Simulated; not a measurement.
A model phase of W is cubic.

Simulated powder pattern, Cu Kα, λ = 1.54184 Å (kinematic, ideal powder, no thermal factors, no anomalous dispersion; the 18 strongest lines at most, above 1 %, up to 2θ = 90°):

| 2θ (°) | I/Imax (%) |
|---|---|
| 26.83 | 100 |
| 44.52 | 80 |
| 52.74 | 49 |
| 64.78 | 13 |
| 71.43 | 20 |
| 82.00 | 29 |
| 88.20 | 16 |

### Question
What lattice and cell parameters give these lines?

### Answer
With 1/d² = (h² + k² + l²)/a², the values of sin²θ stand in the ratios 3 : 8 : 11 : 16 : 19 : 24 : 27. Centring F, a = b = c = 5.756 Å, α = β = γ = 90.00°. Lines: 26.83° (111), 44.52° (220), 52.74° (311), 64.78° (400), 71.43° (331), 82.00° (422), 88.20° (511)+(333). The structure behind the pattern has space group Fd-3m, origin choice 1 (No. 227); the lines alone need not fix it.

The structure was relaxed: PBEsol, not spin-polarised, no dispersion term. The cell is a decorated prototype, which may or may not be a known phase. Analysis: spglib and pymatgen, 0.01 Å.
